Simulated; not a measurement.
TiN (rock salt, Fm-3m) at seven volumes, PBEsol in a plane-wave PAW code, scaled uniformly. One row is withheld.

| V (Å³/atom) | P (GPa) |
|---|---|
| 8.450 | 34.63 |
| 8.728 | 21.21 |
| 9.007 | ? |
| 9.285 | 0.00 |
| 9.564 | -8.34 |
| 9.842 | -15.46 |
| 10.121 | -21.55 |

Task: Fit the shown pressures and predict the withheld one.

Result: P = (3/2)B₀(x^(7/2) − x^(5/2))[1 + (3/4)(B′ − 4)(x − 1)] with x = (V₀/V)^(2/3). Least squares on the six rows gives V₀ = 9.285 Å³/atom, B₀ = 300 GPa, B′ = 4.27. At V = 9.007, x = 1.0205 and P = 9.73 GPa. The run itself gave 9.77 GPa.

The PBEsol relaxation kept the symmetry of its start; of distortions, only those at the zone centre were tested. No spin polarisation was allowed.

Potentials: the earlier of the program's two PAW sets. The files were generated under PBE; for other functionals the program regenerates the frozen cores, and for LDA and PBEsol the local potential too.
